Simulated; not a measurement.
Consider the following.

SiRh:
```cif
data_Rh4Si4
_chemical_formula_sum 'Si4 Rh4'
_space_group_name_H-M_alt 'P 1'
_space_group_IT_number 1
_cell_length_a 5.53609
_cell_length_b 3.06129
_cell_length_c 6.37069
_cell_angle_alpha 90.000
_cell_angle_beta 90.000
_cell_angle_gamma 90.000
loop_
_space_group_symop_operation_xyz
  'x, y, z'
loop_
_atom_site_label
_atom_site_type_symbol
_atom_site_fract_x
_atom_site_fract_y
_atom_site_fract_z
_atom_site_occupancy
Si1 Si 0.18505 0.25000 0.44392 1
Si2 Si 0.81495 0.75000 0.55608 1
Si3 Si 0.31495 0.75000 0.94392 1
Si4 Si 0.68505 0.25000 0.05608 1
Rh1 Rh 0.00313 0.25000 0.79807 1
Rh2 Rh 0.99687 0.75000 0.20193 1
Rh3 Rh 0.49687 0.75000 0.29807 1
Rh4 Rh 0.50313 0.25000 0.70193 1
```

This is the PBEsol-relaxed structure.

Q: All from plane-wave PAW PBEsol, unless another level is named. Estimate the electronic character.

A: metallic (no gap).

Q: What about the density of states at the Fermi level?

A: 0.23 states/eV per atom (mean over ±0.08 eV).

Q: Give the formation energy from the elements (no fitted shifts).

A: -0.89 eV/atom.

Q: Give the gap with spin–orbit coupling.

A: none (metallic).

Space group Pnma. The workflow started from a Materials Project entry (that database holds measured and hypothetical structures alike); the Crystallography Open Database copy checked does not list it. COD files the formula under space group No. 14, so this cell is another polymorph or a model. Its standing as an ambient phase is unchecked. Symmetry was held in the PBEsol relaxation; of distortions, only those at the zone centre were tested. The run is not spin-polarised. The references are the lowest solids computed at this level, not always the standard phases. Scalar-relativistic: spin–orbit coupling is off unless named, which matters more the heavier the elements.

Potentials: the earlier of the program's two PAW sets. The files were generated under PBE; for other functionals the program regenerates the frozen cores, and for LDA and PBEsol the local potential too.
